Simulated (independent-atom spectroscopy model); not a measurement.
Model calculation of the refractive index n = 1 − δ + i β from Henke atomic scattering factors, independent atoms; the tables cover 30 eV to 30 keV.

The intended calculation: NaVCdO₄, density 4.504 g/cm³, photon energy 6930.3 eV.

**Question.** This was typed. What does the program do?

```yaml
formula: NaVCdO4
density: 0.4504   # g/cm3
photon_energy: 6930.3   # eV
```

**Answer.** It runs and returns δ = 1.774e-06, β = 1.437e-07. The density was typed ten times too small, and δ and β scale with it. The sound input gives δ = 1.774e-05 and β = 1.437e-06.
